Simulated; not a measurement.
Given:

AlAs (zinc blende, F-43m), a = 5.6745 Å, b = 5.6745 Å, c = 5.6745 Å, α = 90.00°, β = 90.00°, γ = 90.00°; the cell used has 2 atoms.

This is the PBEsol-relaxed structure.

Task: All from PBEsol in a plane-wave PAW code, unless another level is named. Estimate the largest static χ(2) component.

Result: 75 pm/V.

Task: Predict the Born charges (a third of the trace).

Result: As -2.16, Al +2.16 e.

The cell was relaxed with PBEsol under the symmetry of its start.

Potentials: the later of the program's two PAW sets.
